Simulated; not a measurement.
A scan (energy against volume; even scaling of the relaxed cell, symmetry kept) gave these values. All values below come from PBE (plane waves to 420 eV, PAW, scalar-relativistic).

- Bulk modulus at fixed cell shape B₀ (third-order Birch-Murnaghan fit): 216 GPa
- Pressure derivative B₀′ (fit): 4.5
- Equilibrium volume of the fit: 11.07 Å³/atom

**Question.** Of these crystals, all scanned alike, which one is it?
A) ZnGeP₂ (chalcopyrite)
B) Tl (hcp, Mg type)
C) Al₂Cu (Al2Cu type, space group I4/mcm)
D) HfSiO₄ (zircon type, space group I4_1/amd)

**Answer.** D, HfSiO₄ (zircon type, space group I4_1/amd). The others have, for the bulk modulus at fixed cell shape: Tl 26.2 GPa, Al2Cu 99 GPa, ZnGeP2 74.2 GPa

Al2Cu is run without spin polarisation. All were relaxed with their symmetry unable to fall. HfSiO4 is run without spin polarisation. Relaxed HfSiO4 has the space group of a phase filed in the COD or a table of measured cells, and wasn't matched to it further. Relaxed ZnGeP2 has the space group of a phase filed in the COD or a table of measured cells, and wasn't matched to it further. Spin-orbit coupling is left out. The PAW data are the program's earlier set. The relaxed volume of Tl is well above the measured one; the method has no dispersion term. With the shape held, the modulus is that of even scaling; a crystal free to change shape is softer.

(A scan under strain: stresses follow from slopes of the energy per volume, elastic moduli from its curvatures.)
